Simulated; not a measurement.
InP:
```
CELL_PARAMETERS angstrom
      4.15257     0.00000     0.00000
     -2.07628     3.59623     0.00000
      0.00000     0.00000    13.59703
ATOMIC_POSITIONS crystal
  In 0.66667 0.33333 0.00000
  P  0.66667 0.33333 0.18771
  In 0.00000 0.00000 0.25012
  P  0.00000 0.00000 0.43717
  In 0.33333 0.66667 0.50000
  P  0.33333 0.66667 0.68771
  In 0.00000 0.00000 0.75012
  P  0.00000 0.00000 0.93717
```

Relaxed with PBEsol. Special points in fractions of this cell's reciprocal vectors: Γ (0.000, 0.000, 0.000); M (0.500, 0.000, 0.000); K (0.333, 0.333, 0.000); A (0.000, 0.000, 0.500); L (0.500, 0.000, 0.500); H (0.333, 0.333, 0.500).

Q: List the band energies nearest the valence-band maximum at these points for the unnamed program at the PBEsol level (PAW).

A: In eV from the valence-band maximum; about four levels below and three above (degenerate sets whole), none deeper than 8.9 eV; points with the same levels are listed once.

```tsv
k	below	above
Γ	-0.55 -0.55 -0.06 0.00 0.00	0.60 1.25 1.56
M	-1.76 -1.74 -1.27 -0.99	1.43 1.53 1.85
K	-2.57 -1.95 -1.95 -1.45	2.49 3.09 3.09
A	-0.18 -0.18 -0.18 -0.18	1.36 1.36 1.65 1.65
L	-1.79 -1.79 -1.25 -1.25	1.82 1.82 2.23 2.23
H	-2.04 -2.04 -1.78 -1.78	2.47 2.47 3.39 3.39
```

Space group P6_3mc. The start of the workflow was typed in or built on a structure type; the Crystallography Open Database copy checked does not list it. It is not the phase usual at ambient conditions (space group No. 216). The cell was relaxed with PBEsol under the symmetry of its start; whether a distortion lowers the energy is not shown. Spin–orbit coupling is left out wherever it is not named.

Potentials: the earlier of the program's two PAW sets. The files were generated under PBE; for other functionals the program regenerates the frozen cores, and for LDA and PBEsol the local potential too.
